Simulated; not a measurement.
CaO (zinc blende, space group No. 216) under volume change, plane-wave PAW PBEsol, scaled uniformly.

| V (Å³/atom) | E − E(relaxed) (meV/atom) | P (GPa) | gap on the k-mesh (eV) |
|---|---|---|---|
| 15.804 | 42.1 | 9.36 | 3.61 |
| 16.325 | 17.7 | 5.75 | 3.50 |
| 16.846 | 4.2 | 2.65 | 3.40 |
| 17.367 | 0.0 | 0.00 | 3.30 |
| 17.888 | 3.8 | -2.28 | 3.19 |
| 18.409 | 14.5 | -4.23 | 3.10 |
| 18.930 | 31.0 | -5.91 | 3.00 |

Q: What does a third-order Birch–Murnaghan fit give for V₀, B₀ and B′?

A: V₀ = 17.37 Å³/atom, B₀ = 81.8 GPa, B′ = 4.1.

Q: How does the gap respond to pressure near equilibrium?

A: dE_g/d ln V ≈ -3.4 eV, so dE_g/dP = −(dE_g/d ln V)/B₀ ≈ 41 meV/GPa (for the gap sampled on this mesh).

Space group F-43m (zinc blende). The start of the workflow was typed in or built on a structure type; neither database checked (COD, Materials Project) lists it. It is not the phase usual at ambient conditions (space group No. 225). The PBEsol relaxation kept the symmetry of its start; its stability against distortions is not shown here.

Potentials: the earlier of the program's two PAW sets. The files were generated under PBE; for other functionals the program regenerates the frozen cores, and for LDA and PBEsol the local potential too.
